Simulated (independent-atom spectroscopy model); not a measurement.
Hf₆Co₂₃: electron backscattering and penetration

Material: Hf₆Co₂₃, density 10.891 g/cm³ (from a DFT-relaxed cell). Monte Carlo simulation with 6000 electron tracks, free-atom Dirac elastic cross sections and the Joy-Luo stopping power; no straggling, secondaries or channelling.

Beam tilt 0° from the normal.

```csv
beam (keV),backscatter coefficient,mean exit energy / beam energy,depth holding 99 % of tracks (nm),median deposition depth (nm),radius holding 90 % of exits (nm)
2,0.35,0.71,28,8.1,12
3,0.35,0.71,48,14,23
25,0.36,0.73,1200,380,690
```

Run: 1.0 s of CPU time on 1 thread of Intel(R) Xeon(R) Processor @ 2.60GHz (shared host), peak memory 0.87 GiB.
